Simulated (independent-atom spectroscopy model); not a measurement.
Model calculation of the angle-resolved photoelectron peak ratio of a uniform film on a substrate, with effective attenuation lengths from TPP-2M inelastic mean free paths (nominal band gaps) corrected for elastic scattering by the single-scattering albedo, Dirac-Hartree-Slater cross sections, magic-angle geometry in the dipole approximation. Angles are from the surface normal. Film Nb₂O₅ (4.46 g/cm³) on Al₂O₃ (3.95 g/cm³), photon energy 9251.7 eV, peaks Nb 2p3/2 (film) and Al 1s (substrate).

Attenuation lengths: 9.26 nm for the film peak in the film, 10.2 nm for the substrate peak in the film and 12.7 nm in the substrate.

Question: The model is R = R∞·[1 − exp(−d/(L_f cos θ))]/exp(−d/(L_s cos θ)), with L_f and L_s the lengths of the film and substrate peaks in the film, and R∞ = 1.145 the ratio of the two bulk signals. How thick is the film?

```
emission angle (°)  film/substrate ratio
                 0                 0.123
                10                 0.125
                20                 0.131
                30                 0.142
                40                 0.162
                45                 0.176
                50                 0.195
                55                 0.221
```

Answer: d = 0.95 nm. At normal emission 1 − exp(−d/L_f) = 0.0975 and exp(−d/L_s) = 0.911, which gives R ≈ 0.123.
